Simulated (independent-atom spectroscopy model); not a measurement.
Angle-resolved photoemission from 8.7 nm TiO₂ on Si

Calculated: angle-resolved photoelectron peak ratio of a uniform film on a substrate, with effective attenuation lengths from TPP-2M inelastic mean free paths (nominal band gaps) corrected for elastic scattering by the single-scattering albedo, Dirac-Hartree-Slater cross sections, magic-angle geometry in the dipole approximation. Angles are from the surface normal. Film TiO₂ (3.93 g/cm³) on Si (2.33 g/cm³), photon energy 1486.7 eV, peaks O 1s (film) and Si 2s (substrate).

Attenuation lengths: 1.78 nm for the film peak in the film, 2.38 nm for the substrate peak in the film and 2.75 nm in the substrate.

The ratio is R = R∞·[1 − exp(−d/(L_f cos θ))]/exp(−d/(L_s cos θ)), with L_f and L_s the first two lengths and R∞ = 2.342 the ratio of the bulk signals, which holds the third.

| emission angle (°) | film/substrate ratio |
| --- | --- |
| 0 | 90.0 |
| 10 | 95.3 |
| 20 | 114 |
| 30 | 159 |
| 40 | 277 |
